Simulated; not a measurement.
```
CELL_PARAMETERS angstrom
      0.00000     3.02009     3.02009
      3.02009     0.00000     3.02009
      3.02009     3.02009     0.00000
ATOMIC_POSITIONS crystal
  Ag 0.50000 0.50000 0.50000
  Ag 0.75000 0.75000 0.75000
```

Question: Give the reciprocal lattice vectors (with 2π) and the volume of the Brillouin zone.

Answer: rows in 1/Å:
```
-1.0402   1.0402   1.0402
 1.0402  -1.0402   1.0402
 1.0402   1.0402  -1.0402
```

Zone volume 4.502 Å⁻³.

Question: How many irreducible k-points remain of a Γ-centred 14×14×14 mesh, with time reversal?

Answer: 104 of 2744.

Relaxed structure: PBEsol, not spin-polarised, no dispersion term. This is a model phase: the elements were set into a structure type, and it need not exist. (spglib and pymatgen; tolerance 0.01 Å.)
